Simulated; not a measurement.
HCN on a (100) slab of PbS (Fm-3m (No. 225)), 3 planes, outer planes PbS (top) and PbS (bottom), 1 a cell of 70.4 Å², relaxed and still whole (its atoms last):

```
CELL_PARAMETERS angstrom
8.39232 0.00000 0.00000
0.00000 8.39232 0.00000
0.00000 0.00000 25.98146
ATOMIC_POSITIONS crystal
Pb 0.25000 0.25000 0.30791
Pb 0.25000 0.75000 0.30791
Pb 0.75000 0.25000 0.30791
Pb 0.75000 0.75000 0.30791
S 0.50000 0.50000 0.30791
S 0.50000 0.00000 0.30791
S 0.00000 0.50000 0.30791
S 0.00000 0.00000 0.30791
Pb 0.49998 0.49804 0.41790
Pb 0.49989 0.99691 0.41822
Pb 0.00092 0.49804 0.41826
Pb 0.00115 0.99678 0.41806
S 0.75016 0.74999 0.41788
S 0.75005 0.24961 0.41755
S 0.24982 0.74986 0.41731
S 0.25004 0.24981 0.41786
Pb 0.75179 0.73532 0.52876
Pb 0.74982 0.23834 0.52805
Pb 0.25416 0.73445 0.53064
Pb 0.25230 0.23689 0.52863
S 0.99805 0.01413 0.53056
S 0.99790 0.51157 0.52974
S 0.49800 0.01208 0.52981
S 0.50071 0.51088 0.52972
C 0.10237 0.88727 0.64760
N 0.19808 0.78785 0.64584
H 0.01352 0.97969 0.64807
```

Method: DFT PBE+D3(BJ), scalar-relativistic, plane waves, PAW. Cutoff 420 eV; k points 2×2×1 on the computed 27-atom cell (Γ-centred); Gaussian smearing, width 0.05 eV; no spin polarisation. A dipole correction removes the field between periodic images along c.

It binds with 0.30 eV a molecule against the clean slab and the free molecule (no zero-point or thermal terms); its shortest contact is N–Pb 3.06 Å. Take first-order desorption with no barrier to adsorption, no reaction on the face and an assumed prefactor of 10^13 s⁻¹.

(1) How long does a molecule stay at 300 K?

(2) Where does its peak lie in a desorption experiment heated at 2 K/s?

(3) Is this physisorption or chemisorption?

The clean reference is an ideal cut relaxed in this small cell. Real faces with dangling bonds reconstruct or are passivated, and a lower clean face would weaken the binding, shorten τ and lower T_p.

## Answers

(1) τ = ν⁻¹·exp(E/k_BT) with k_BT = 0.0259 eV: E/k_BT = 11.6, so τ ≈ 1×10^-8 s. At about one hit a site a second (10⁻⁶ mbar) the coverage is near τ × 1 s⁻¹, so a layer needs roughly 9×10^1 mbar.

(2) The peak obeys E/(k_B·T_p²) = (ν/β)·exp(−E/k_BT_p). Solving gives T_p ≈ 114 K (E/k_BT_p = 30.6). An error of 0.1 eV in E moves it by about 38 K, and larger molecules have larger prefactors, which lowers it.

(3) The tightest contact, N–Pb 3.06 Å, is 1.41 times the sum of covalent radii, and deformation and lateral interaction add up to -0.02 eV; under 0.01 e cross the plane between them. This is physisorption.

Wall time of the runs, where recorded: PBE+D3(BJ) cell relaxation (2 atoms), 2.7 s; PBE+D3(BJ) single point (3 runs, 3 to 27 atoms), 2.2 to 14 s each; PBE+D3(BJ) relaxation (4 runs, 3 to 27 atoms), 8.6 s to 7 min each. They ran on 4 threads of various Arm Neoverse and Intel Xeon processors. Launch command of the longest: `dft run input.yaml --threads 4 --pin off --max-ram 12288MiB --backend cpu --events-out ev --progress --plain --runs-dir out`. Each time covers all that its run computed. The hosts were shared with other jobs. The program was a development build.
